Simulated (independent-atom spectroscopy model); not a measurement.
## RbSb₂: ion backscattering

Material: RbSb₂, density 4.375 g/cm³ (from a DFT-relaxed cell). Calculated for a thin film: kinematic factor at the mean atomic weight, Rutherford cross section in the laboratory frame with L'Ecuyer screening, area = atoms × cross section. Energy loss, isotope splitting and nuclear resonances are left out, resolution is ideal, and atoms about as light as the ion give no peak.

Input settings:

```yaml
task: "rbs"
elements: ["Rb", "Sb"]
counts: [1, 2]
density: 4.375   # g/cm^3
ion: "He"
ion_energy: 2.0   # MeV
scattering_angle: 120   # deg
```

Conditions: 2 MeV ⁴He ions, scattering angle 120°.

| energy (keV) | assignment | relative intensity | kinematic factor | cross section (b/sr) |
| --- | --- | --- | --- | --- |
| 1738 | Rb | 26.4 | 0.8688 | 3.13 |
| 1812 | Sb | 100.0 | 0.9061 | 5.93 |
